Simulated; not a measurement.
Here is the system:

K2O:
```yaml
crystal:
  lattice:
    - [0.00000, 3.16772, 3.16772]
    - [3.16772, 0.00000, 3.16772]
    - [3.16772, 3.16772, 0.00000]
  atoms:
    - { symbol: K, position: [0.25000, 0.25000, 0.25000] }
    - { symbol: K, position: [0.75000, 0.75000, 0.75000] }
    - { symbol: O, position: [0.00000, 0.00000, 0.00000] }
```

This is the PBEsol-relaxed structure.

Problem. All from the unnamed program at the PBEsol level (PAW), unless another level is named. Give the band gap.

Solution. 1.87 eV (indirect).

Problem. Give the smallest direct gap on the standard path.

Solution. 2.41 eV.

Problem. Predict the weight of the conduction-edge state by species (Voronoi cells).

Solution. K 80 %, O 20 %.

Problem. What about the weight of the valence-edge state by species (Voronoi cells)?

Solution. O 91 %, K 9 %.

Space group Fm-3m (anti-fluorite). The cell was relaxed with PBEsol under the symmetry of its start; of distortions, only those at the zone centre were tested.

Potentials: the later of the program's two PAW sets.
